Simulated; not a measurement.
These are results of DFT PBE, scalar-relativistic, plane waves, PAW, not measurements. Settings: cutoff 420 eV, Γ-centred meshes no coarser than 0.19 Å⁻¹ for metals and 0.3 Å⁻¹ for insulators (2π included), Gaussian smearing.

These are static lattice energies at zero pressure. Larger cells and other orderings weren't all tried, so the list isn't exhaustive. The k mesh leaves about 4 meV/atom of noise in metals. Spin–orbit coupling is left out. No run is spin-polarised.

Problem. Which is lower for Re2B, the cubic Laves (C15) or the CaCl2 structure, and by how much?

Solution. The CaCl2 structure, by 1809 meV/atom. It takes 12.4 Å³/atom against 15.2.

Timing: 4 of the runs behind this (PBE cell relaxation) took 35 s to 3.7 min of wall time each, on 1 to 2 threads of AMD EPYC 7R43 (Zen 3) or Arm Neoverse V1 (where recorded). Some shared hosts; development build.
